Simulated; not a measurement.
Given:

LuIn$_{3}$ (Cu3Au type, Pm-3m), a = b = c = 4.521 Å, α = β = γ = 90.00°.

This is the PBEsol-relaxed structure.

Task: All from PBEsol (plane waves, PAW), unless another level is named. Predict the Young's modulus.

Result: 74.1 GPa.

Task: What about the elastic constants (relaxed ions, GPa)?

Result: C11 = 97.6, C12 = 45.9, C44 = 30.2.

The workflow started from an entry of the Crystallography Open Database (COD). Its standing as an ambient phase is unchecked. The cell was relaxed with PBEsol under the symmetry of its start; of distortions, only those at the zone centre were tested. As this level gives no gap, shear constants depend on the k-mesh and smearing (Fermi–Dirac, 0.1 eV here). Spin–orbit coupling is left out wherever it is not named.

Potentials: the later of the program's two PAW sets.
